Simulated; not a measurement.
Consider the following.

TaAs:
```
CELL_PARAMETERS angstrom
     -1.73141     1.73141     5.86744
      1.73141    -1.73141     5.86744
      1.73141     1.73141    -5.86744
ATOMIC_POSITIONS crystal
  Ta 0.75017 0.25017 0.50000
  Ta 0.00017 0.00017 0.00000
  As 0.33243 0.83243 0.50000
  As 0.58243 0.58243 0.00000
```

This is the PBE-relaxed structure.

**Question.** All from PBE (plane waves, PAW), unless another level is named. Predict the electronic character.

**Answer.** no gap, with almost no states at the Fermi level (zero-gap or semimetallic).

**Question.** Give the gap with spin–orbit coupling.

**Answer.** none. TaAs is a Weyl semimetal: with spin–orbit coupling its bands still touch, at isolated points off the symmetry lines. A 12×12×12 mesh misses these points and shows a false gap of about 0.03 eV.

**Question.** Give the formation energy from the elements (no fitted shifts).

**Answer.** -545 meV/atom.

Space group I4_1md. The PBE relaxation kept the symmetry of its start; of distortions, only those at the zone centre were tested. The run is not spin-polarised. A small band overlap can be real or an error of a semilocal functional. The references are the lowest solids computed at this level, not always the standard phases. Scalar-relativistic: spin–orbit coupling is off unless named, which matters more the heavier the elements.

Potentials: the later of the program's two PAW sets.
